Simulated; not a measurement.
FeCo:
```
CELL_PARAMETERS angstrom
      2.80027     0.00000     0.00000
      0.00000     2.80027     0.00000
      0.00000     0.00000     2.80027
ATOMIC_POSITIONS crystal
  Fe 0.00000 0.00000 0.00000
  Co 0.50000 0.50000 0.50000
```
Starting moments (μB, in the order of the atoms Fe Co): 2.8 1.8.

Relaxed with PBEsol.

**Question.** Which orbitals make up the states near the Fermi level in DFT-PBEsol with PAW potentials?

**Answer.** Within 0.5 eV of the Fermi level: Fe 3d 55 %, Co 3d 36 %. Projections are on Löwdin-orthogonalised atomic valence shells; empty p or d shells of many metals are not among them.

**Question.** Tabulate the density of states.

**Answer.** States/eV per cell of 2 atoms, in 0.25 eV bins, energy from the Fermi level.

```tsv
E (eV)	total	Co 3d	Fe 3d	Fe 4s
-7.85	0.18	0.00	0.00	0.09
-7.60	0.21	0.00	0.00	0.10
-7.35	0.23	0.01	0.01	0.11
-7.10	0.26	0.01	0.01	0.12
-6.85	0.29	0.01	0.01	0.13
-6.60	0.33	0.02	0.02	0.14
-6.35	0.38	0.03	0.04	0.15
-6.10	0.47	0.05	0.06	0.17
-5.85	0.79	0.15	0.21	0.19
-5.60	1.16	0.32	0.38	0.19
-5.35	1.53	0.51	0.57	0.22
-5.10	2.19	0.81	0.89	0.23
-4.85	1.71	0.65	0.69	0.16
-4.60	1.44	0.58	0.55	0.14
-4.35	2.31	0.90	1.09	0.15
-4.10	3.54	1.63	1.58	0.15
-3.85	2.93	1.34	1.26	0.14
-3.60	3.52	1.64	1.49	0.15
-3.35	4.22	2.01	1.80	0.13
-3.10	2.14	1.02	0.91	0.06
-2.85	1.57	0.81	0.61	0.03
-2.60	2.94	1.69	1.07	0.02
-2.35	4.25	2.23	1.81	0.02
-2.10	5.89	3.16	2.48	0.04
-1.85	7.14	3.95	2.90	0.06
-1.60	5.56	2.70	2.48	0.10
-1.35	3.37	1.74	1.37	0.06
-1.10	2.17	1.07	0.89	0.05
-0.85	2.33	1.32	0.82	0.04
-0.60	0.80	0.36	0.31	0.03
-0.35	0.54	0.18	0.24	0.03
-0.10	1.07	0.31	0.61	0.06
0.15	2.26	0.69	1.38	0.07
0.40	3.40	1.44	1.76	0.07
0.65	3.75	2.03	1.49	0.07
0.90	3.17	1.30	1.61	0.06
1.15	2.04	0.67	1.09	0.06
1.40	3.08	0.69	2.13	0.07
1.65	1.56	0.45	0.87	0.07
1.90	0.62	0.15	0.22	0.06
2.15	0.61	0.11	0.22	0.09
2.40	0.69	0.10	0.26	0.11
2.65	0.62	0.09	0.20	0.10
2.90	0.58	0.08	0.16	0.09
3.15	0.54	0.07	0.13	0.09
3.40	0.51	0.06	0.11	0.08
3.65	0.48	0.05	0.09	0.08
3.90	0.45	0.05	0.08	0.07
4.15	0.43	0.04	0.07	0.06
4.40	0.40	0.04	0.06	0.06
4.65	0.37	0.03	0.05	0.05
```

Space group Pm-3m (CsCl type). Symmetry was held in the PBEsol relaxation. Magnetic state: ferromagnetic, chosen from 4 collinear starts compared on coarse meshes (ties went to the first, and starts can fall back to one state), not a proven ground state. Textbook magnetic order: ferromagnetic.

Potentials: the earlier of the program's two PAW sets. The files were generated under PBE; for other functionals the program regenerates the frozen cores, and for LDA and PBEsol the local potential too.
